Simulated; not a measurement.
Ti2Pd:
```yaml
crystal:
  lattice:
    - [-1.56100, 1.56100, 4.98611]
    - [1.56100, -1.56100, 4.98611]
    - [1.56100, 1.56100, -4.98611]
  atoms:
    - { symbol: Pd, position: [0.00000, 0.00000, 0.00000] }
    - { symbol: Ti, position: [0.33559, 0.33559, 0.00000] }
    - { symbol: Ti, position: [0.66441, 0.66441, 0.00000] }
```

Relaxed with PBE. Special points in fractions of this cell's reciprocal vectors: Γ (0.000, 0.000, 0.000); X (0.000, 0.000, 0.500); P (0.250, 0.250, 0.250); N (0.000, 0.500, 0.000); M (0.500, 0.500, -0.500); S (0.275, 0.725, -0.275); S0 (-0.275, 0.275, 0.275); R (-0.049, 0.049, 0.500); G (0.500, 0.500, -0.049).

Problem. List the band energies nearest the Fermi level at these points for DFT-PBE with PAW potentials.

Solution. In eV from the Fermi level; about four levels below and three above (degenerate sets whole), none deeper than 8.9 eV; points with the same levels are listed once.

```json
[
 {"k": "Γ", "below": "-3.11 -3.11 -2.74 -2.49 -1.52", "above": "0.81 1.13 1.13"},
 {"k": "X", "below": "-1.39 -0.70 -0.65 -0.65", "above": "1.12 2.06 2.77"},
 {"k": "P", "below": "-1.74 -1.22 -1.22 -0.65", "above": "0.28 0.28 2.12"},
 {"k": "N", "below": "-2.89 -0.93 -0.61 -0.45", "above": "0.35 0.66 1.09"},
 {"k": "M", "below": "-3.16 -3.16 -2.71 -0.85", "above": "0.38 0.58 0.58"},
 {"k": "S", "below": "-2.66 -1.07 -0.61 -0.31", "above": "0.21 0.56 1.06"},
 {"k": "R", "below": "-1.23 -0.98 -0.73 -0.50", "above": "1.03 1.98 2.74"}
]
```

Space group I4/mmm (MoSi2 or CaC2 type). The workflow started from an entry of the Crystallography Open Database (COD). Its standing as an ambient phase is unchecked. The PBE relaxation kept the symmetry of its start; its stability against distortions is not shown here. The run is not spin-polarised. Spin–orbit coupling is left out wherever it is not named.

Potentials: the later of the program's two PAW sets.
